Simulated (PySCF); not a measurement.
A molecule has these computed properties:

- highest occupied level (M06-2X/def2-TZVP, PySCF; gas phase, geometry ωB97X-D3(BJ)/def2-SVP) = -9.01 eV
- mean static polarisability (M06-2X/def2-TZVP, PySCF; gas phase, geometry ωB97X-D3(BJ)/def2-SVP) = 46.5 bohr³
- mean static polarisability (PBE/def2-TZVP, PySCF; gas phase, geometry ωB97X-D3(BJ)/def2-SVP) = 48.8 bohr³
- highest occupied level (PBE/def2-TZVP, PySCF; gas phase, geometry ωB97X-D3(BJ)/def2-SVP) = -6.11 eV
- dipole moment (PBE/def2-TZVP, PySCF; gas phase, geometry ωB97X-D3(BJ)/def2-SVP) = 1.40 D
- dipole moment (M06-2X/def2-TZVP, PySCF; gas phase, geometry ωB97X-D3(BJ)/def2-SVP) = 1.44 D
- orbital gap (PBE/def2-TZVP, PySCF; gas phase, geometry ωB97X-D3(BJ)/def2-SVP) = 5.17 eV
- orbital gap (M06-2X/def2-TZVP, PySCF; gas phase, geometry ωB97X-D3(BJ)/def2-SVP) = 10.07 eV

Problem. To which candidate do these values belong?
A) C3H5NO2 (SMILES C1=NCOCO1)
B) C2H7FOSi (SMILES CCO[SiH2]F)
C) F2O2W (SMILES [O]=[W](=[O])([F])[F])
D) C4H4OSe (SMILES C=C1[Se]CC1=O)

Solution. A, C3H5NO2 (SMILES C1=NCOCO1). The others differ: C4H4OSe (SMILES C=C1[Se]CC1=O) has orbital gap 2.51 eV (PBE/def2-TZVP, PySCF; gas phase, geometry B3LYP-D3(BJ)/def2-SVP) and mean static polarisability 78.0 bohr³ (PBE/def2-TZVP, PySCF; gas phase, geometry B3LYP-D3(BJ)/def2-SVP); F2O2W (SMILES [O]=[W](=[O])([F])[F]) has highest occupied level -8.17 eV (PBE/def2-TZVP, PySCF; gas phase, geometry B3LYP-D3(BJ)/def2-SVP) and mean static polarisability 40.2 bohr³ (PBE/def2-TZVP, PySCF; gas phase, geometry B3LYP-D3(BJ)/def2-SVP); C2H7FOSi (SMILES CCO[SiH2]F) has orbital gap 6.86 eV (PBE/def2-TZVP, PySCF; gas phase, geometry B3LYP-D3(BJ)/def2-SVP) and highest occupied level -7.04 eV (PBE/def2-TZVP, PySCF; gas phase, geometry B3LYP-D3(BJ)/def2-SVP).
